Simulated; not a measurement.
The relaxed structure here is a generated cell of Si2W: the first start was made by placing the elements on the sites of a structure type, and the end was not matched to a known phase here, so it may be hypothetical. Known forms of Si2W include space group No. 139.

The end point of a relaxation of Si2W. Calculation: PBE (plane waves to 420 eV, PAW, scalar-relativistic).

```cif
data_Si4W2
_chemical_formula_sum 'W2 Si4'
_space_group_name_H-M_alt 'P 1'
_space_group_IT_number 1
_cell_length_a 2.91054
_cell_length_b 2.91054
_cell_length_c 12.01348
_cell_angle_alpha 90.000
_cell_angle_beta 90.000
_cell_angle_gamma 120.000
loop_
_space_group_symop_operation_xyz
  'x, y, z'
loop_
_atom_site_label
_atom_site_type_symbol
_atom_site_fract_x
_atom_site_fract_y
_atom_site_fract_z
_atom_site_occupancy
W1 W 0.33333 0.66667 0.25000 1
W2 W 0.66667 0.33333 0.75000 1
Si1 Si 0.33333 0.66667 0.58157 1
Si2 Si 0.66667 0.33333 0.08157 1
Si3 Si 0.66667 0.33333 0.41843 1
Si4 Si 0.33333 0.66667 0.91843 1
```

**Question.** Determine the symmetry and give the standard cell with its independent sites.

**Answer.** Space group P6₃/mmc (No. 194); a = 2.9105 Å, b = 2.9105 Å, c = 12.0135 Å, α = 90.00°, β = 90.00°, γ = 120.00°

```
atom  site  symmetry       x       y       z
----  ----  --------  ------  ------  ------
W       2c      -6m2  0.3333  0.6667  0.2500
Si      4f       3m.  0.6667  0.3333  0.0816
```

**Question.** Give the shortest distances between elements (the closest pairs, up to four, under 3.6 Å).

**Answer.** Si–Si 2.58 Å; Si–W 2.63 Å; W–W 2.91 Å.

The volume per atom comes out as 14.69 Å³. The density is 9.04 g/cm³ and the band gap is zero (metallic). The density of states at the Fermi level comes out as about 0.91 states/eV/atom (0.05 eV Fermi–Dirac broadening, 18×18×4 k-mesh).

No spin polarisation in the result. A magnetic state may lie lower.

The run could not lose the symmetry of its start, so the end can be a saddle point.
